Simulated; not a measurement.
Here is the system:

CoSi2:
```cif
data_Co4Si8
_chemical_formula_sum 'Co4 Si8'
_space_group_name_H-M_alt 'Fm-3m'
_space_group_IT_number 225
_space_group_name_Hall '-F 4 2 3'
_cell_length_a 5.31460
_cell_length_b 5.31460
_cell_length_c 5.31460
_cell_angle_alpha 90.000
_cell_angle_beta 90.000
_cell_angle_gamma 90.000
loop_
_atom_site_label
_atom_site_type_symbol
_atom_site_symmetry_multiplicity
_atom_site_Wyckoff_symbol
_atom_site_fract_x
_atom_site_fract_y
_atom_site_fract_z
_atom_site_occupancy
Co1 Co 4 a 0.00000 0.00000 0.00000 1
Si1 Si 8 c 0.25000 0.25000 0.25000 1
```
(The calculation used a cell of 3 atoms; values per cell refer to that cell.)

This is the r²SCAN-relaxed structure.

All from the unnamed program at the r²SCAN level (PAW), unless another level is named. Give the electronic character.

metallic (no gap).

Predict the formation energy from the elements (no fitted shifts).

-400 meV/atom.

What about the density of states at the Fermi level?

0.32 states/eV per atom (mean over ±0.08 eV).

The cell was relaxed with r²SCAN under the symmetry of its start; of distortions, only those at the zone centre were tested. The run is not spin-polarised. The references are the lowest solids computed at this level, not always the standard phases.

Potentials: the earlier of the program's two PAW sets.
